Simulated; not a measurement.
Values for one crystal, relaxed and computed with PBEsol (plane waves, PAW); other levels are named.

```yaml
volume_per_atom: 13.25 Å³
electronic_character: metallic (no gap)
mechanical_stability: stable (all eigenvalues of C positive)
highest_zone_centre_frequency: 298 cm⁻¹
zone_centre_stability: unstable, softest mode 200i cm⁻¹
Young's modulus: 107 GPa
Formation energy from the elements (no fitted shifts): 0.54 eV/atom
```

Q: Which of these materials gives this?
A. NbN, NiAs type
B. GaSb, rock salt
C. Cr3GeN, P-42_1m (Cr on 4e, Cr on 2b, Ge on 2c, N on 2a)
D. GaIr3N, anti-perovskite

A: D, GaIr3N, anti-perovskite

Space group Pm-3m (anti-perovskite). The start of the workflow was typed in or built on a structure type; neither database checked (COD, Materials Project) lists it. Its standing as an ambient phase is unchecked. Symmetry was held in the PBEsol relaxation. The workflow began spin-polarised and lost its moments. The volume moved by 17 % from the start of the relaxation. Its formation energy is positive at this level, so the cell may be metastable or incomplete. As this level gives no gap, phonon frequencies hold no LO–TO term and depend on the k-mesh and smearing (Fermi–Dirac, 0.1 eV here). The references are the lowest solids computed at this level, not always the standard phases (solids in place of the gases). Scalar-relativistic: spin–orbit coupling is off unless named, which matters more the heavier the elements.

Potentials: the later of the program's two PAW sets.
